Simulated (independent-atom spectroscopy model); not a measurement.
## Ion backscattering of InSnTe₂

Material: InSnTe₂, density 6.503 g/cm³ (from a DFT-relaxed cell). Calculated for a thin film: kinematic factor at the mean atomic weight, Rutherford cross section in the laboratory frame with L'Ecuyer screening, area = atoms × cross section. Energy loss, isotope splitting and nuclear resonances are left out, resolution is ideal, and atoms about as light as the ion give no peak.

Conditions: 0.2 MeV ¹H ions, scattering angle 150°.

```csv
energy (keV),assignment,relative intensity,kinematic factor,cross section (b/sr)
193.6,In,44.6,0.9678,85.4
193.8,Sn,46.3,0.9688,88.8
194.2,Te,100.0,0.9710,95.8
```

Task: How do the shares of the listed intensity compare with the atomic fractions?

Result: Te: 52.4 % of the intensity, 50.0 % of the atoms; Sn: 24.3 % of the intensity, 25.0 % of the atoms; In: 23.3 % of the intensity, 25.0 % of the atoms. The Rutherford cross section grows roughly as Z².
